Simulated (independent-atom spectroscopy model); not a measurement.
# X-ray reflectivity of Al₂O₃ / Pt / NbN / CaF₂ / SiO₂

Simulated: specular X-ray reflectivity by Parratt recursion with Névot-Croce roughness and Henke factors; no beam divergence or background; θ is the grazing angle of incidence, not 2θ. Photon energy 8047.8 eV; layers from the top.

```tsv
layer	density (g/cm³)	thickness (nm)	roughness of its top (nm)
Al₂O₃	3.94	23.1	0.56
Pt	20.38	2.89	0.96
NbN	8.04	2.23	0.52
CaF₂	2.84	5.58	0.74
SiO₂	2.2	substrate	0.45
```

(θ (°), log₁₀ R): (0.080, 0.00), (0.110, 0.00), (0.140, -0.01), (0.170, -0.01), (0.200, -0.01), (0.230, -0.01), (0.260, -0.02), (0.290, -0.04), (0.320, -0.24), (0.350, -0.24), (0.380, -0.18), (0.410, -0.31), (0.440, -0.53), (0.470, -0.51), (0.500, -0.47), (0.530, -0.56), (0.560, -0.77), (0.590, -0.95), (0.620, -0.93), (0.650, -0.92), (0.680, -1.03), (0.710, -1.26), (0.740, -1.50), (0.770, -1.54), (0.800, -1.51), (0.830, -1.59), (0.860, -1.80), (0.890, -2.13), (0.920, -2.32), (0.950, -2.24), (0.980, -2.17), (1.010, -2.24), (1.040, -2.47), (1.070, -2.80), (1.100, -2.92), (1.130, -2.75), (1.160, -2.68), (1.190, -2.80), (1.220, -3.12), (1.250, -3.56)

The reflectivity stays below one half from 0.41° on. Away from its ends the grid shows 6 minima deeper than 0.02 in log₁₀ R, and log₁₀ R is -3.6 at 1.25°.
